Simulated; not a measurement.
Crystals of one structure type (zinc blende), relaxed and computed with DFT-r²SCAN with PAW potentials.

```csv
crystal,a (Å),gap (eV)
GaAs,5.665,0.97
InP,5.907,1.02
InAs,6.108,0.08
InSb,6.557,none
```

All cells were relaxed under the symmetry of their starts (and spin orders); stability against distortions was not tested throughout. Spin–orbit coupling is left out wherever it is not named.

Potentials: the earlier of the program's two PAW sets.
